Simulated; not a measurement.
C in space group P6_3/mmc (No. 194; C on 4f, C on 4f, C on 4e) under volume change, DFT-r²SCAN with PAW potentials, shape and atoms relaxed at each volume.

```
V (Å³/atom)  E − E(relaxed) (meV/atom)  P (GPa)  gap on the k-mesh (eV)
-----------  -------------------------  -------  ----------------------
5.137                             74.4    50.49                    4.92
5.306                             31.5    31.25                    4.83
5.475                              7.5    14.53                    4.75
5.645                              0.0     0.01                    4.67
5.814                              6.8   -12.62                    4.59
5.983                             26.1   -23.59                    4.52
6.153                             56.2   -33.13                    4.44
```

Q: What does a third-order Birch–Murnaghan fit give for V₀, B₀ and B′?

A: V₀ = 5.64 Å³/atom, B₀ = 451 GPa, B′ = 3.7.

Q: How does the gap respond to pressure near equilibrium?

A: dE_g/d ln V ≈ -2.6 eV, so dE_g/dP = −(dE_g/d ln V)/B₀ ≈ 5.8 meV/GPa (for the gap sampled on this mesh).

The first step of the workflow began from a Materials Project structure, measured or hypothetical. It is the 6H polytype of diamond, with fourfold-bonded carbon in six stacked double layers, and not graphite or lonsdaleite (2H), which share its space group. Symmetry was held in the r²SCAN relaxation; phonons on a q-mesh show no instability.

Potentials: the later of the program's two PAW sets.
